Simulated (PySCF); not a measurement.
# Data sheet of C5H4F2O (SMILES O=C1C=CCC1(F)F)

| quantity | value | level | conditions |
|---|---|---|---|
| dipole moment | 4.72 D | PBE/def2-TZVP, PySCF | [1] |
| dipole moment | 5.02 D | ωB97X/def2-TZVP, PySCF | [1] |
| highest occupied level | -5.98 eV | PBE/def2-TZVP, PySCF | [1] |
| highest occupied level | -10.06 eV | ωB97X/def2-TZVP, PySCF | [1] |
| orbital gap | 2.84 eV | PBE/def2-TZVP, PySCF | [1] |
| orbital gap | 10.11 eV | ωB97X/def2-TZVP, PySCF | [1] |

[1] gas phase, geometry PBE0-D3(BJ)/def2-SVP.

Read each number with its level of theory.
